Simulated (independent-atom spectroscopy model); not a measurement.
## Angle-resolved photoemission from 3 nm Si₃N₄ on SiO₂

Simulated: angle-resolved photoelectron peak ratio of a uniform film on a substrate, with effective attenuation lengths from TPP-2M inelastic mean free paths (nominal band gaps) corrected for elastic scattering by the single-scattering albedo, Dirac-Hartree-Slater cross sections, magic-angle geometry in the dipole approximation. Angles are from the surface normal. Film Si₃N₄ (2.95 g/cm³) on SiO₂ (2.2 g/cm³), photon energy 9251.7 eV, peaks N 1s (film) and O 1s (substrate).

Attenuation lengths: 14.2 nm for the film peak in the film, 14.0 nm for the substrate peak in the film and 17.5 nm in the substrate.

The ratio is R = R∞·[1 − exp(−d/(L_f cos θ))]/exp(−d/(L_s cos θ)), with L_f and L_s the first two lengths and R∞ = 0.5211 the ratio of the bulk signals, which holds the third.

```csv
emission angle (°),film/substrate ratio
0,0.123
10,0.125
20,0.132
30,0.144
40,0.166
45,0.182
50,0.203
55,0.233
```
